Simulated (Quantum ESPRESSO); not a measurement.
H₈IBrN₂, space group P4mm (No. 99):

```
CELL_PARAMETERS angstrom
      6.10814     0.00000     0.00000
      0.00000     6.10814     0.00000
      0.00000     0.00000     4.97321
ATOMIC_POSITIONS crystal
  H  0.35847 0.50000 0.12705
  H  0.00000 0.85847 0.12705
  H  0.64153 0.50000 0.12705
  H  0.00000 0.14153 0.12705
  H  0.86055 0.00000 0.88765
  H  0.50000 0.63945 0.88765
  H  0.13945 0.00000 0.88765
  H  0.50000 0.36055 0.88765
  Br 0.00000 0.50000 0.30892
  I  0.50000 0.00000 0.61462
  N  0.50000 0.50000 0.00884
  N  0.00000 0.00000 0.00884
```
The cell was made here from a computed Materials Project entry: one of 2 I replaced by Br, cell and atoms relaxed (PBE without dispersion, pw.x of a modified build of Quantum ESPRESSO, symmetry kept). The parent is H4IN in P4/nmm; whether this form has been observed was not checked. The swapped cell is a model, not a known phase. Stability against distortions was not tested.

| site | Wyckoff letter | site symmetry |
|---|---|---|
| H1 | e | m |
| H2 | f | m |
| Br | a | 4mm |
| I | b | 4mm |
| N | c | 2mm |

Cores are frozen. Against all-electron runs on small test molecules, this scheme's |Vzz| missed by −3 to +1 % on H, −5 % on Br. I had no test against all-electron runs. Spin–orbit coupling is left out, a limit on I.

### Question
Where does symmetry force the field gradient to vanish or to be axial, and what does PBE PAW (JTH datasets; density from pw.x of Quantum ESPRESSO, gradients reconstructed from it by a script) give?

### Answer
| site | by symmetry | Vzz (a.u.) | η_Q |
|---|---|---|---|
| H1 | η is free | 0.264 | 0.01 |
| H2 | η is free | 0.273 | 0.00 |
| Br | axial, η = 0 (an axis of order 3 or more) | -0.667 | 0.00 |
| I | axial, η = 0 (an axis of order 3 or more) | -0.161 | 0.00 |
| N | η is free | under 0.02 | – |
